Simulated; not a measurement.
As:
```
CELL_PARAMETERS angstrom
      5.64431     0.00000     0.00000
      0.00000     5.64431     0.00000
      0.00000     0.00000    32.00000
ATOMIC_POSITIONS crystal
  As 0.00000 0.00000 0.50000
  As 0.50000 0.50000 0.50000
  As 0.15351 0.65351 0.54142
  As 0.84649 0.34649 0.54142
  As 0.34649 0.15351 0.45858
  As 0.65351 0.84649 0.45858
```
Free-standing layer in the xy plane with vacuum along z and no interaction between images.

Relaxed with r²SCAN+D4.

All from r²SCAN+D4 (plane waves, PAW), unless another level is named. Give the electronic character.

metallic.

Give the work function.

4.21 eV.

Space group P-42_1m. The layer was typed in or built on a layer type; whether it exists free-standing was not checked. Symmetry was held in the r²SCAN+D4 relaxation; its stability against distortions is not shown here.

Potentials: the later of the program's two PAW sets.
